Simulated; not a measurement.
Crystals of one structure type (wurtzite) and one family of elements, relaxed and computed with an electronic-structure code at the LDA level (PAW).

```csv
crystal,V (Å³/atom),"highest Γ mode, no LO–TO term (cm⁻¹)"
BN,5.76,1135
GaN,11.05,698
BAs,13.23,714
GaP,19.58,?
AlP,20.05,439
AlAs,22.29,364
InP,24.71,334
```

**Question.** Fit a straight line to ln ω against ln V and predict the withheld value.

**Answer.** Least squares on the 6 shown rows: ln ω = -0.84 × ln V + (8.571), with a scatter of 8.8 %. For GaP this gives 434. The run itself gave 374, a miss of 16.0 % of that.

Not the usual ambient phase: BN, wurtzite; BAs, wurtzite; GaP, wurtzite; AlP, wurtzite; AlAs, wurtzite; InP, wurtzite. All cells were relaxed under the symmetry of their starts (and spin orders); stability against distortions was not tested throughout. Spin–orbit coupling is left out wherever it is not named.

Potentials: the later of the program's two PAW sets.
